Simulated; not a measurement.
A crystal of cell content CH5Br3N2Pb at more than one level of theory

Plane-wave PAW calculations, scalar-relativistic unless spin-orbit coupling is named; Γ-centred meshes, relaxations with the symmetry kept. Pressure is positive in compression. No spin polarisation at the first level.

Plane waves to 420 eV, a k mesh through Γ of 4×4×4 on the computed 12-atom cell and Gaussian smearing (0.02 eV); no spin polarisation.

Structure relaxed with PBE+D3(BJ):

```cif
data_structure
_symmetry_space_group_name_H-M 'Pmm2'
_symmetry_Int_Tables_number 25
_cell_length_a 6.0543
_cell_length_b 6.1384
_cell_length_c 5.9204
_cell_angle_alpha 90.000
_cell_angle_beta 90.000
_cell_angle_gamma 90.000
_cell_volume 220.02
loop_
_atom_site_label
_atom_site_type_symbol
_atom_site_symmetry_multiplicity
_atom_site_Wyckoff_symbol
_atom_site_fract_x
_atom_site_fract_y
_atom_site_fract_z
_atom_site_occupancy
H1 H 2 h 0.50000 0.71139 0.25924 1
H2 H 1 d 0.50000 0.50000 0.71474 1
H3 H 2 h 0.50000 0.17631 0.53115 1
Pb1 Pb 1 a 0.00000 0.00000 0.94770 1
C1 C 1 d 0.50000 0.50000 0.53055 1
Br1 Br 1 b 0.00000 0.50000 0.96368 1
Br2 Br 1 a 0.00000 0.00000 0.44854 1
Br3 Br 1 c 0.50000 0.00000 0.92239 1
N1 N 2 h 0.50000 0.31024 0.43006 1
```

| level | cell | cutoff (eV) | k mesh | primitive cell | V (Å³/atom) | P (GPa; residual where relaxed) | gap on mesh (eV) |
| --- | --- | --- | --- | --- | --- | --- | --- |
| PBE+D3(BJ) | relaxed | 420 | 4×4×4 | a = 6.05 Å, b = 6.14 Å, c = 5.92 Å, α = 90.00°, β = 90.00°, γ = 90.00° | 18.3 | -0.04 | 1.70 |
| PBE+D3(BJ) with spin-orbit coupling | same cell | 420 | 4×4×4 | a = 6.05 Å, b = 6.14 Å, c = 5.92 Å, α = 90.00°, β = 90.00°, γ = 90.00° | 18.3 | -0.08 | 0.60 |
| HSE06 | same cell | 420 | 4×4×4 | a = 6.05 Å, b = 6.14 Å, c = 5.92 Å, α = 90.00°, β = 90.00°, γ = 90.00° | 18.3 | -0.23 | 2.33 |



Cost: 3 runs of about 7.1 core-minutes in all, on Intel Xeon 6975P-C (Granite Rapids) (shared hosts).